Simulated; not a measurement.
SiRu:
```xyz
8
Lattice="4.7047 0.0000 0.0000 0.0000 4.7047 0.0000 0.0000 0.0000 4.7047" Properties=species:S:1:pos:R:3 pbc="T T T"
Si     0.7641     1.5883     3.1164
Si     1.5883     3.1164     0.7641
Si     3.1164     0.7641     1.5883
Si     3.9406     3.9406     3.9406
Ru     4.0958     2.9613     1.7434
Ru     2.9613     1.7434     4.0958
Ru     1.7434     4.0958     2.9613
Ru     0.6090     0.6090     0.6090
```

Relaxed with r²SCAN. Special points in fractions of this cell's reciprocal vectors: Γ (0.000, 0.000, 0.000); X (0.000, 0.500, 0.000); M (0.500, 0.500, 0.000); R (0.500, 0.500, 0.500); X1 (0.500, 0.000, 0.000).

Task: List the band energies nearest the valence-band maximum at these points for plane-wave PAW r²SCAN.

Result: In eV from the valence-band maximum; about four levels below and three above (degenerate sets whole), none deeper than 8.9 eV; points with the same levels are listed once.

```tsv
k	below	above
Γ	-0.56 -0.56 -0.56 -0.38 -0.38	1.16 1.16 1.16
X	-1.00 -1.00 -0.17 -0.17	0.37 0.37 2.49 2.49
M	-1.77 -1.77 -0.94 -0.94	1.13 1.13 1.69 1.69
R	-1.17 -1.17 -1.17 -1.17	0.81 0.81 0.81 0.81
```

Space group P2_13. The cell was relaxed with r²SCAN under the symmetry of its start. The run is not spin-polarised. Spin–orbit coupling is left out wherever it is not named.

Potentials: the later of the program's two PAW sets.
